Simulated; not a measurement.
SiH2Cl2 on a (100) slab of Ge (Fd-3m (No. 227)), 6 planes, outer planes Ge (top) and Ge (bottom), its top face paired into buckled dimers, its bottom face closed with H, 1 a cell of 65.0 Å², relaxed and still whole (its atoms last):

```
CELL_PARAMETERS angstrom
8.06015 0.00000 0.00000
0.00000 8.06015 0.00000
0.00000 0.00000 28.65898
ATOMIC_POSITIONS crystal
Ge 0.50000 0.25000 0.30997
Ge 0.50000 0.75000 0.30997
Ge 0.00000 0.25000 0.30997
Ge 0.00000 0.75000 0.30997
Ge 0.50000 0.50000 0.35968
Ge 0.50000 0.00000 0.35968
Ge 0.00000 0.50000 0.35968
Ge 0.00000 0.00000 0.35968
Ge 0.75000 0.50000 0.40940
Ge 0.75000 0.00000 0.40940
Ge 0.25000 0.50000 0.40940
Ge 0.25000 0.00000 0.40940
Ge 0.76345 0.75039 0.45706
Ge 0.76291 0.24969 0.45715
Ge 0.24315 0.75026 0.46119
Ge 0.24295 0.24972 0.46121
Ge 0.99407 0.74960 0.51385
Ge 0.99383 0.25028 0.51385
Ge 0.50453 0.75208 0.50947
Ge 0.50383 0.24807 0.50975
Ge 0.94881 0.99994 0.56723
Ge 0.94475 0.49992 0.56693
Ge 0.64904 0.00004 0.53950
Ge 0.64740 0.50012 0.53819
H 0.34861 0.24976 0.27729
H 0.34874 0.75019 0.27724
H 0.84716 0.25013 0.27787
H 0.84728 0.74986 0.27782
H 0.65140 0.25007 0.27731
H 0.65152 0.74992 0.27735
H 0.14984 0.24998 0.27671
H 0.15000 0.75011 0.27677
Cl 0.26590 0.69301 0.65258
Si 0.33779 0.49396 0.61287
Cl 0.27437 0.27163 0.64276
H 0.26407 0.50679 0.56540
H 0.52474 0.49880 0.61124
```

Theory: DFT PBE+D3(BJ), scalar-relativistic, plane waves, PAW. Cutoff 420 eV; k points 3×3×1 on the computed 37-atom cell (Γ-centred); Gaussian smearing, width 0.10 eV; no spin polarisation. The cell repeats along c with a dipole correction in the vacuum.

It binds with 0.47 eV a molecule against the clean slab and the free molecule (no zero-point or thermal terms); its shortest contact is H–Ge 2.31 Å. Take first-order desorption with no barrier to adsorption, no reaction on the face and an assumed prefactor of 10^13 s⁻¹.

**Question.** How long does a molecule stay at 473 K?

**Answer.** τ = ν⁻¹·exp(E/k_BT) with k_BT = 0.0408 eV: E/k_BT = 11.5, so τ ≈ 1×10^-8 s. At about one hit a site a second (10⁻⁶ mbar) the coverage is near τ × 1 s⁻¹, so a layer needs roughly 1×10^2 mbar.

**Question.** Where does its peak lie in a desorption experiment heated at 2 K/s?

**Answer.** The peak obeys E/(k_B·T_p²) = (ν/β)·exp(−E/k_BT_p). Solving gives T_p ≈ 176 K (E/k_BT_p = 31.0). An error of 0.1 eV in E moves it by about 37 K, and larger molecules have larger prefactors, which lowers it.

**Question.** Is this physisorption or chemisorption?

**Answer.** The tightest contact, Si–Ge 3.29 Å, is 1.42 times the sum of covalent radii, and deformation and lateral interaction add up to +0.01 eV; about 0.03 e cross the plane between them. This is physisorption.

Wall times, where recorded: PBE+D3(BJ) cell relaxation (2 atoms), 4.9 s on 4 threads; PBE+D3(BJ) single point (3 runs, 5 to 37 atoms), 2.6 to 36 s each on 8 threads; PBE+D3(BJ) relaxation (4 runs, 5 to 37 atoms), 11 s to 26 min each on 4 to 8 threads. They ran on various Arm Neoverse and Intel Xeon processors. Launch command of the longest: `dft run input.yaml --threads 8 --pin off --max-ram 20480MiB --backend cpu --events-out ev --progress --plain --runs-dir out`. The times give a sense of scale, and aren't a controlled comparison. The hosts were shared with other jobs. The program was a development build.
